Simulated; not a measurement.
The relaxed structure here is a generated cell of Si2Mo: the first start was made by placing the elements on the sites of a structure type, and the end was not matched to a known phase here, so it may be hypothetical. Known forms of Si2Mo include space group No. 139.

A relaxed structure of Si$_{2}$Mo. Level of theory: PBE (plane waves to 420 eV, PAW, scalar-relativistic).

```
CELL_PARAMETERS angstrom
      1.63632    -4.30036     0.00000
      1.63632     4.30036     0.00000
      0.00000     0.00000     5.99726
ATOMIC_POSITIONS crystal
  Mo 0.07101 0.92899 0.25000
  Mo 0.92899 0.07101 0.75000
  Si 0.64696 0.35304 0.55821
  Si 0.64696 0.35304 0.94179
  Si 0.35304 0.64696 0.44179
  Si 0.35304 0.64696 0.05821
```

### Question
Find the space group and the Wyckoff positions (tolerance 0.01 Å).

### Answer
Space group Cmcm (No. 63); a = 3.273 Å, b = 8.601 Å, c = 5.997 Å, α = 90.00°, β = 90.00°, γ = 90.00°

```tsv
atom	site	symmetry	x	y	z
Mo	4c	m2m	0.0000	0.0710	0.2500
Si	8f	m..	0.0000	0.3530	0.0582
```

### Question
Give the shortest distances between elements (the closest pairs, up to four, under 3.6 Å).

### Answer
Si–Si 2.30 Å; Mo–Si 2.55 Å; Mo–Mo 3.24 Å.

| Quantity | Value |
|---|---|
| Volume per atom | 14.07 Å³ |
| Band gap | zero (metallic) |
| Density of states at the Fermi level | about 0.15 states/eV/atom (0.05 eV Fermi–Dirac broadening, 15×15×8 k-mesh) |

No spin polarisation in the result.

The run could not lose the symmetry of its start: the end is stationary, and may be a saddle point rather than a minimum.

It was reached from a disturbed copy of a P6/mmm (No. 191) cell, against which it lies -0.50 eV/atom.
